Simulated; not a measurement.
# Is this Mg4S stable against decomposition?

The calculation used an electronic-structure code, DFT PBE, scalar-relativistic, plane waves, PAW. All cells share a 420 eV cutoff and Γ-centred k meshes spaced about 0.3 Å⁻¹ or finer (0.25 for metals, 2π included). No spin polarisation.

Energies over the elements count from the elements' standard structures at the same level, with no fitted energy shifts.

These are static total energies at zero pressure. The reference form of S is held partly by dispersion forces, which this level lacks.

The competitors are the elements and 3 reference phases of this chemical system (from databases or known types: MgS, MgS2, MgS3), relaxed at the same level; other known phases may be missing.

The candidate was reached from: a cell proposed by chemical analogy.

```
CELL_PARAMETERS angstrom
3.50069 0.00000 0.00000
-1.75035 3.03169 0.00000
0.00000 0.00000 21.17958
ATOMIC_POSITIONS crystal
Mg 0.00000 0.00000 0.73513
Mg 0.66667 0.33333 0.61795
Mg 0.00000 0.00000 0.00000
Mg 0.66667 0.33333 0.14711
Mg 0.33333 0.66667 0.85289
Mg 0.00000 0.00000 0.26487
Mg 0.33333 0.66667 0.38205
Mg 0.00000 0.00000 0.50000
S 0.33333 0.66667 0.07358
S 0.66667 0.33333 0.92642
```

The lowest competing mixture at this composition:

| phase | space group | source | share of atoms | ΔE_f (eV/atom) |
| --- | --- | --- | --- | --- |
| Mg | - | element | 0.6000 | -0.0019 |
| MgS | Fm-3m (No. 225) | textbook type | 0.4000 | -1.444 |

The lowest database cell of Mg (-0.0019) lies slightly below the reference, hence the non-zero entry.

Task: What are the hull's energy here, the candidate's formation energy and its margin?

Result: The hull lies at -0.579 eV/atom, the weighted sum of the last column. The candidate has -0.463 eV/atom, which is 116 meV/atom above it. The candidate matches no cell in the subsets of the Crystallography Open Database and the Materials Project at hand. It is metastable at best. Phonons aren't part of this comparison.
